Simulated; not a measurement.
An input:

Input:
```yaml
crystal:
  lattice:
    - [4.3387435187, 0.0, 0.0]
    - [0.0, 4.3387435187, 0.0]
    - [0.0, 0.0, 7.0762088795]
  atoms:
    - { symbol: La, position: [0.0, 0.5, 0.3074139518] }
    - { symbol: La, position: [0.5, 0.0, 0.6925860482] }
    - { symbol: Ge, position: [0.0, 0.5, 0.81925089] }
    - { symbol: Ge, position: [0.5, 0.0, 0.18074911] }
    - { symbol: Ru, position: [0.0, 0.0, 0.0] }
    - { symbol: Ru, position: [0.5, 0.5, 0.0] }
kpoints:
  mp_grid: { grid: [10, 10, 6] }
  band_path:
    path:
      - [[0.0, 0.0, 0.0], [0.0, 0.5, 0.0], [0.5, 0.5, 0.0], [0.0, 0.0, 0.0], [0.0, 0.0, 0.5], [0.0, 0.5, 0.5], [0.5, 0.5, 0.5], [0.0, 0.0, 0.5]]  # Γ-X-M-Γ-Z-R-A-Z
      - [[0.0, 0.5, 0.0], [0.0, 0.5, 0.5]]  # X-R
      - [[0.5, 0.5, 0.0], [0.5, 0.5, 0.5]]  # M-A
    npoints: 12
hamiltonian:
  xc: r2scan
  pseudopotentials: { paw: { folder: ./paw }, kind: paw }
scf:
  n_extra_bands: 12
  convergence: { dr2_threshold: 0.0000000001 }
  occupations: { method: gaussian, width: 0.05 }
checkpoint: { write: metal.run }
output:
  forces: true
  stress: true
  eigenvalues: true
  cutoff_correction: 700 eV
  dos:
    e_range: [-15.0, 12.0]
    de: 0.05
    nscf_kmesh: { grid: [14, 14, 9] }
    projected: { site_lists: { cell: [Ge, La, Ru] } }
```

**Question.** How many symmetry operations and irreducible k-points will the run report?

**Answer.** 16 operations, 84 of 600 k-points.

**Question.** With a cutoff of 500 eV, how many plane waves at Γ?

**Answer.** 3361.

It took about 7 core-minutes (a rough figure) on shared server cores.

Space group P4/nmm. The workflow started from a Materials Project entry (that database holds measured and hypothetical structures alike); the Crystallography Open Database copy checked does not list it. Whether it is the stable phase at ambient conditions was not checked. The cell was relaxed with r²SCAN under the symmetry of its start; whether a distortion lowers the energy is not shown. No spin polarisation was allowed. Spin–orbit coupling is left out wherever it is not named.

Potentials: the earlier of the program's two PAW sets. The files were generated under PBE; for other functionals the program regenerates the frozen cores, and for LDA and PBEsol the local potential too.

The program is a plane-wave DFT code.
